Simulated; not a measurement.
ZrC (rock salt), relaxed and computed with several functionals (plane waves, PAW). Much of their spread follows the volume that each gives.

```csv
functional,V (Å³/atom),"highest Γ mode, no LO–TO term (cm⁻¹)"
PBEsol,12.72,444
r²SCAN,13.07,407
PBE,13.05,?
LDA,12.50,451
```

Q: Fit a straight line to ln ω against ln V and predict the withheld value.

A: Least squares on the 3 shown rows: ln ω = -2.38 × ln V + (12.132), with a scatter of 1 %. For PBE this gives 411. The run itself gave 421, outside the scatter: the line misses something about this case.

All cells were relaxed under the symmetry of their starts (and spin orders); stability against distortions was not tested throughout. Rows with no word on spin ran without spin polarisation. Spin–orbit coupling is left out wherever it is not named.

Potentials: the later of the program's two PAW sets.

The program is a plane-wave DFT code.
